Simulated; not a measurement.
Li₃N in space group P6/mmm (No. 191; Li on 1b, Li on 2c, N on 1a) at seven volumes, DFT-HSE06 with PAW potentials, shape and atoms relaxed at each. One row is withheld.

```
V (Å³/atom)  P (GPa)  gap on the k-mesh (eV)
-----------  -------  ----------------------
9.777           6.57                    2.38
10.099             ?                       ?
10.422          1.87                    2.17
10.744         -0.01                    2.07
11.066         -1.65                    1.97
11.389         -3.07                    1.88
11.711         -4.30                    1.79
```

Fit the shown pressures and predict the withheld one.

P = (3/2)B₀(x^(7/2) − x^(5/2))[1 + (3/4)(B′ − 4)(x − 1)] with x = (V₀/V)^(2/3). Least squares on the six rows gives V₀ = 10.742 Å³/atom, B₀ = 58.5 GPa, B′ = 3.75. At V = 10.099, x = 1.0420 and P = 4.05 GPa. The run itself gave 4.05 GPa.

Do the same for the gap.

A parabola in y = ln(V/V₀) gives E_g = 2.07 + (-3.3)y + (0)y² eV; at y = -0.0617 that is 2.27 eV. The run gave 2.27 eV.

The HSE06 relaxation kept the symmetry of its start.

Potentials: the later of the program's two PAW sets.
